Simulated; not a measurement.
NdO2:
```
NdO2
1.0
    3.31229     2.01184     0.00000
   -3.31229     2.01184     0.00000
   -0.90430     0.00000     6.45348
Nd O
2 4
Direct
  0.79734   0.20266   0.76959
  0.20266   0.79734   0.23041
  0.84832   0.15168   0.13889
  0.15168   0.84832   0.86111
  0.57546   0.42454   0.42594
  0.42454   0.57546   0.57406
```
The run started spin-polarised and ended ferromagnetic.

Relaxed with r²SCAN.

### Question
Which orbitals make up the states near the band edges at the r²SCAN level (PAW)?

### Answer
Top 1 eV of the valence band: Nd 4f 92 %, O 2p 6 %. Bottom 1 eV of the conduction band: Nd 4f 94 %. Projections are on Löwdin-orthogonalised atomic valence shells; empty p or d shells of many metals are not among them.

### Question
Tabulate the density of states.

### Answer
States/eV per cell of 6 atoms, in 0.25 eV bins, energy from the valence-band maximum.

```
E (eV)  total  Nd 4f  O 2p  Nd 5d
------  -----  -----  ----  -----
-7.10    0.00   0.00  0.00   0.00
-6.85    4.19   0.04  3.47   0.27
-6.60    3.81   0.02  3.19   0.26
-6.35    0.00   0.00  0.00   0.00
-6.10    0.04   0.00  0.03   0.01
-5.85    1.48   0.02  1.20   0.17
-5.60    6.64   0.07  5.60   0.62
-5.35    7.79   0.09  6.73   0.73
-5.10    0.05   0.00  0.04   0.00
-4.85    0.00   0.00  0.00   0.00
-4.60    0.00   0.00  0.00   0.00
-4.35    0.00   0.00  0.00   0.00
-4.10    0.01   0.00  0.00   0.00
-3.85    1.33   0.02  0.93   0.33
-3.60    5.70   0.13  4.03   1.27
-3.35    7.86   0.29  5.77   1.43
-3.10    9.51   0.47  7.20   1.45
-2.85    7.17   0.46  5.60   0.80
-2.60    4.95   0.38  3.94   0.45
-2.35    6.68   0.55  5.41   0.51
-2.10    4.74   0.39  3.96   0.23
-1.85    5.04   0.41  4.32   0.18
-1.60    4.67   0.29  4.05   0.22
-1.35    6.30   0.41  5.56   0.19
-1.10    0.05   0.00  0.04   0.00
-0.85    0.00   0.00  0.00   0.00
-0.60    0.00   0.00  0.00   0.00
-0.35   15.97  15.17  0.53   0.10
-0.10    8.03   6.91  0.88   0.10
0.15     0.00   0.00  0.00   0.00
0.40     0.00   0.00  0.00   0.00
0.65     0.00   0.00  0.00   0.00
0.90     0.00   0.00  0.00   0.00
1.15     0.00   0.00  0.00   0.00
1.40     0.00   0.00  0.00   0.00
1.65     0.00   0.00  0.00   0.00
1.90     4.50   4.22  0.11   0.11
2.15    14.98  14.25  0.35   0.21
2.40    12.52  11.65  0.60   0.12
2.65     0.11   0.06  0.02   0.01
2.90     3.30   2.32  0.43   0.40
3.15     6.10   5.33  0.41   0.26
3.40    17.27  16.18  0.53   0.37
3.65     9.20   5.43  2.26   0.92
3.90     4.60   2.26  1.31   0.77
4.15     3.94   2.29  0.47   1.05
4.40    15.96  13.69  0.69   1.33
4.65     8.19   5.63  0.91   1.33
4.90     3.10   0.72  0.46   1.70
5.15     2.96   0.28  0.37   2.05
5.40     2.82   0.14  0.29   2.12
```

Space group C2/m. The workflow started from a Materials Project entry (that database holds measured and hypothetical structures alike); the Crystallography Open Database copy checked does not list it. Its standing as an ambient phase is unchecked. The cell was relaxed with r²SCAN under the symmetry of its start; its stability against distortions is not shown here. The final state is ferromagnetic, the only order run, not a proven ground state. Caveat: open 4f shells can settle in a state that is not the lowest. Other orbital occupations within this spin state were not tried. No Hubbard U is applied. Scalar-relativistic: spin–orbit coupling is off unless named, which matters more the heavier the elements.

Potentials: the later of the program's two PAW sets.
